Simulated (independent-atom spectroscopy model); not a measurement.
**MgMn₂V₂O₈: X-ray fluorescence**

Material: MgMn₂V₂O₈, density 3.573 g/cm³ (from a DFT-relaxed cell). Simulated primary fluorescence of a thick homogeneous sample (Sherman equation, xraylib cascade cross sections); no secondary enhancement or detector response. Only a fixed set of main lines is modelled (Kα, Kβ; from Sc Lℓ, Lη, Lα, Lβ1-4,6,15, Lγ1-3; from Gd Mα and Mβ, which are rough), and Siegbahn partners within 80 eV are merged at their weighted mean. Lines under 1 keV or 0.3 % are left out.

Conditions: 22.163 keV photons, incidence 30°, take-off 60° from the surface.

| energy (keV) | assignment | relative intensity | depth (μm) |
| --- | --- | --- | --- |
| 4.950 | V Kα1,2 | 100.0 | 22 |
| 5.427 | V Kβ1,3 | 16.4 | 28 |
| 5.895 | Mn Kα1,2 | 96.9 | 13 |
| 6.490 | Mn Kβ1,3 | 16.2 | 16 |

The depth is the 1/e sampling depth of each line in this geometry.

**Question.** How do the shares of the listed intensity compare with the atomic fractions?

**Answer.** V: 50.7 % of the intensity, 15.4 % of the atoms; Mn: 49.3 % of the intensity, 15.4 % of the atoms. Excitation, fluorescence yield and absorption in the matrix differ from line to line. No peak is listed for Mg, O (not excited, outside the range or under the cut).
